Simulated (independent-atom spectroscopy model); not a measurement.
## X-ray reflectivity of B₄C / SiC

Calculated: specular X-ray reflectivity by Parratt recursion with Névot-Croce roughness and Henke factors; no beam divergence or background; θ is the grazing angle of incidence, not 2θ. Photon energy 10000 eV; layers from the top.

```
layer  density (g/cm³)  thickness (nm)  roughness of its top (nm)
  B₄C             2.39              50                       0.58
  SiC             3.21       substrate                       0.12
```

(θ (°), log₁₀ R): (0.070, 0.00), (0.090, 0.00), (0.110, 0.00), (0.130, 0.00), (0.150, 0.00), (0.170, 0.00), (0.190, -0.02), (0.210, -0.37), (0.230, -0.79), (0.250, -3.07), (0.270, -1.35), (0.290, -1.76), (0.310, -2.52), (0.330, -1.83), (0.350, -2.23), (0.370, -2.92), (0.390, -2.22), (0.410, -2.47), (0.430, -3.42), (0.450, -2.60), (0.470, -2.64), (0.490, -3.56), (0.510, -3.04), (0.530, -2.83), (0.550, -3.40), (0.570, -3.61), (0.590, -3.07), (0.610, -3.31), (0.630, -4.27), (0.650, -3.40), (0.670, -3.35), (0.690, -4.12), (0.710, -3.91), (0.730, -3.49), (0.750, -3.85), (0.770, -4.69), (0.790, -3.77), (0.810, -3.78), (0.830, -4.70), (0.850, -4.24), (0.870, -3.87), (0.890, -4.28), (0.910, -5.09), (0.930, -4.12), (0.950, -4.15), (0.970, -5.20), (0.990, -4.57), (1.010, -4.21), (1.030, -4.64), (1.050, -5.52)

The reflectivity stays below one half from 0.21° on. Away from its ends the grid shows 12 minima deeper than 0.02 in log₁₀ R, and log₁₀ R is -5.5 at 1.05°. Above the critical angle this step would barely resolve the fastest fringes.
